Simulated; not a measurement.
## RaGe (CsCl-type structure)

Computed with an electronic-structure code (plane waves, PAW, 600 eV cutoff): r²SCAN, scalar-relativistic, no spin polarisation, Γ-centred 8×8×8 mesh, 0.05 eV Gaussian smearing. The datasets are the program's generated set soft_2.

```yaml
crystal:
  lattice:
    - [4.16570, 0.00000, 0.00000]
    - [0.00000, 4.16570, 0.00000]
    - [0.00000, 0.00000, 4.16570]
  atoms:
    - { symbol: Ra, position: [0.00000, 0.00000, 0.00000] }
    - { symbol: Ge, position: [0.50000, 0.50000, 0.50000] }
```

The structure was built from a prototype; whether the compound forms in it isn't claimed.

The cell above was scaled in volume, its shape and atoms being fixed by the lattice's symmetry. Energies are counted from the cell above.

Cell and atoms are those of this level's equilibrium.

| V (Å³/atom) | ΔE (meV/atom) | P (GPa) |
| --- | --- | --- |
| 34.70 | 5.6 | 1.3 |
| 35.42 | 1.3 | 0.6 |
| 36.14 | 0.0 | 0.0 |
| 36.87 | 1.4 | -0.6 |
| 37.59 | 5.3 | -1.1 |
| 38.67 | 15.3 | -1.8 |

(1) What do the points give for the equilibrium volume, the bulk modulus and its pressure derivative (third-order Birch–Murnaghan)?

Answer:

(1) V0 = 36.11 Å³/atom, B0 = 30 GPa, B0′ = 4.2.

B0·V0 = 30.2 GPa × 36.11 Å³ = 6.82 eV/atom sets the scale: near the minimum ΔE ≈ ½ B0 V0 x², with x = V/V0 − 1, and a pressure of 0.3 GPa squeezes the volume by about 1 %. At the ends of the curve: x = −3.9 % predicts 5.2 meV/atom and the run gives 5.6; x = +7.1 % predicts 17.2 meV/atom and the run gives 15.3. The curve is steeper than the parabola on the compressed side and flatter on the expanded side: the bulk modulus rises with pressure.

Scalar-relativistic only: spin–orbit splittings of the heavy atoms' levels are missing. The run is a metal.

Time and hardware: 6 of the runs behind this (r2SCAN single point; inputs of 2 atoms) took 9.2 to 33 s of wall time each (median 11 s), on 2 threads (processor not recorded). The program was a development build.
